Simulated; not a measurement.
TaAl (L1₀ or tetragonal B2, P4/mmm), PBEsol in a plane-wave PAW code, all energies at zero smearing, with the estimated change up to a 700 eV cutoff added, with one set of potentials and settings (totals compare only within such a set). Cell of 2 atoms (1 Ta, 1 Al): -10332.397 eV.

| element | reference phase | E (eV/atom) |
|---|---|---|
| Ta | Im-3m, 1 atoms in the cell | -9807.4091 |
| Al | Fm-3m, 1 atoms in the cell | -524.5512 |

Formation energy per atom, worked out: (-10332.397 − 1×(-9807.4091) − 1×(-524.5512))/2 = -0.219 eV/atom (-21 kJ per mol of atoms), at 0 K, without zero-point energy or fitted corrections.

The start of the workflow was typed in or built on a structure type; neither database checked (COD, Materials Project) lists it. Whether it is the stable phase at ambient conditions was not checked. The PBEsol relaxation kept the symmetry of its start; of distortions, only those at the zone centre were tested. The run is not spin-polarised. The references are the lowest solids computed at this level, not always the standard phases. Scalar-relativistic: spin–orbit coupling is off unless named, which matters more the heavier the elements.

Potentials: the earlier of the program's two PAW sets. The files were generated under PBE; for other functionals the program regenerates the frozen cores, and for LDA and PBEsol the local potential too.
